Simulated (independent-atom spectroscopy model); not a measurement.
Calculated: specular X-ray reflectivity by Parratt recursion with Névot-Croce roughness and Henke factors; no beam divergence or background; θ is the grazing angle of incidence, not 2θ. Photon energy 8047.8 eV (λ = 1.5406 Å).

Q: A film of SnO₂ lies on Si (density 2.33 g/cm³, roughness 0.68 nm). What thickness, density and surface roughness give this curve?

(θ (°), log₁₀ R): (0.100, -0.02), (0.150, -0.04), (0.200, -0.06), (0.250, -0.14), (0.300, -0.25), (0.350, -0.42), (0.400, -0.67), (0.450, -1.02), (0.500, -1.51), (0.550, -2.16), (0.600, -2.57), (0.650, -2.33), (0.700, -2.19), (0.750, -2.18), (0.800, -2.28), (0.850, -2.47), (0.900, -2.76), (0.950, -3.12), (1.000, -3.44), (1.050, -3.42), (1.100, -3.26), (1.150, -3.17), (1.200, -3.17), (1.250, -3.24), (1.300, -3.38), (1.350, -3.58), (1.400, -3.81), (1.450, -3.99), (1.500, -4.01), (1.550, -3.95), (1.600, -3.89), (1.650, -3.89), (1.700, -3.93), (1.750, -4.03), (1.800, -4.16), (1.850, -4.30), (1.900, -4.41), (1.950, -4.46), (2.000, -4.46), (2.050, -4.45), (2.100, -4.46), (2.150, -4.49), (2.200, -4.55), (2.250, -4.63), (2.300, -4.72), (2.350, -4.80), (2.400, -4.85), (2.450, -4.88), (2.500, -4.90), (2.550, -4.92)

A: The curve was made with thickness 9.32 nm, density 6.45 g/cm³ and roughness 0.22 nm. In a fit the fringe spacing fixes the thickness, the fringe contrast, and the critical angle where the film's is the higher one, the density, and the decay at high angle the roughness. Three successive clear minima on this grid, from 0.6° to 1.5°, give λ/(2Δsin θ) ≈ 9.8 nm without a refraction correction.
